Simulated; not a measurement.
Al₂Ni₃ and its competing phases

The calculation used DFT PBE, scalar-relativistic, plane waves, PAW. Settings: cutoff 420 eV, Γ-centred meshes spaced at most about 0.3 Å⁻¹, and about 0.25 Å⁻¹ or finer for metals (2π included), Gaussian smearing. No spin polarisation.

The zero of energy is the elements' standard structures at the same level; no fitted shifts are applied.

Temperature and zero-point effects are left out.

The competitors are the elements and 8 reference phases of this chemical system (from databases or known types: Al2Ni3, Al3Ni, Al3Ni2, Al3Ni5, Al4Ni3, AlNi, AlNi2, AlNi3), relaxed at the same level; other known phases may be missing.

The candidate was reached from: random cell.

```
Al Ni
1.0
     3.93825    0.00000    0.00000
    -1.96913    3.41063    0.00000
     0.00000    0.00000    6.85409
Al Ni
2 3
Direct
  0.00000 0.00000 0.50000
  0.66667 0.33333 0.00000
  0.66667 0.33333 0.66962
  0.66667 0.33333 0.33038
  0.33333 0.66667 0.50000
```

Question: Where does it stand against these competitors?

Answer: Not stable. Its formation energy is 0.284 eV/atom. The lowest competing mixture at this composition is this:

```json
{"phase": "Al3Ni5", "space group": "Cmmm (No. 65)", "source": "Materials Project", "share of atoms": "0.8000", "ΔE_f (eV/atom)": "-0.562"}
{"phase": "AlNi", "space group": "P4/mmm (No. 123)", "source": "Materials Project", "share of atoms": "0.2000", "ΔE_f (eV/atom)": "-0.653"}
```

The mixture lies at -0.580 eV/atom, and the candidate lies 0.86 eV/atom above it. The candidate matches no cell in the subsets of the Crystallography Open Database and the Materials Project at hand. The margin is far too high for a likely synthesis.
